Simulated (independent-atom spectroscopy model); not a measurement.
Simulated ion backscattering from a thin film (Rutherford cross sections with L'Ecuyer screening, mean atomic weights, no energy loss or resonances); ideal resolution, and atoms about as light as the ion give no peak. Conditions: 0.2 MeV ¹H ions, scattering angle 160°.

Task: Which composition gives this spectrum?

```tsv
energy (keV)	relative intensity
156.6	28.6
168.7	36.2
186.5	100.0
```

In this model the signal per atom, relative to the largest, is 0.0955 for the peak at 156.6, 0.181 for the peak at 168.7, 1.00 for the peak at 186.5.

A. NaFe₂O₄
B. Na₂FeO₂
C. Na₂FeO₃
D. NaFe₅O₈

Result: C. Assignments: 156.6 O, 168.7 Na, 186.5 Fe. Intensity over signal per atom gives O 28.6/0.0955 ≈ 300, Na 36.2/0.181 ≈ 200, Fe 100.0/1.00 ≈ 100, in the ratio 3 : 2 : 1.
